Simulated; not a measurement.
Relaxed-ion elastic tensor of SiO₂ in space group P3_221 (No. 154; Si on 3a, O on 6c) in GPa (Voigt order), plane-wave PAW PBEsol; density 2.59 g/cm³, 12.82 Å³ per atom.

```
 75.7    4.8    8.4   17.6    0.0    0.0
  4.8   75.7    8.4  -17.6    0.0    0.0
  8.4    8.4   93.2    0.0    0.0    0.0
 17.6  -17.6    0.0   53.3    0.0    0.0
  0.0    0.0    0.0    0.0   53.3   17.6
  0.0    0.0    0.0    0.0   17.6   35.5
```

Q: Is the crystal mechanically stable?

A: Yes: the smallest eigenvalue of C is 24.7 GPa.

Q: Work out the Voigt, Reuss and Hill averages.

A: K_V = 32.0, K_R = 31.6, K_H = 31.8; G_V = 43.3, G_R = 36.2, G_H = 39.7 GPa.

Q: Give Young's modulus, Poisson's ratio, Pugh's ratio and the universal anisotropy index.

A: E = 9KG/(3K + G) = 84.1 GPa; ν = 0.06; K/G = 0.80 (brittle by the Pugh limit of 1.75); A_U = 5G_V/G_R + K_V/K_R − 6 = 1.00.

Q: Estimate the sound speeds and the Debye temperature.

A: v_l = √((K + 4G/3)/ρ) = 5720 m/s, v_t = √(G/ρ) = 3910 m/s, mean 4260 m/s; Θ = (h/k)(3n/4πV)^(1/3) v_m = 542 K.

Q: Solve the Christoffel equation for the three sound speeds along x, y, z.

A: Eigenvalues of C_ijkl n_j n_l equal ρv² (piezoelectric stiffening left out). In km/s, slowest first: x 3.09, 4.97, 5.40; y 3.70, 4.10, 5.74; z 4.53, 4.53, 5.99.

Q: How much does each axis shrink under pressure?

A: Linear compressibilities β_i = Σ_j S_ij (j = 1 to 3): x 12, y 12, z 8.6 per TPa.

The cell was relaxed with PBEsol under the symmetry of its start.

Potentials: the earlier of the program's two PAW sets. The files were generated under PBE; for other functionals the program regenerates the frozen cores, and for LDA and PBEsol the local potential too.
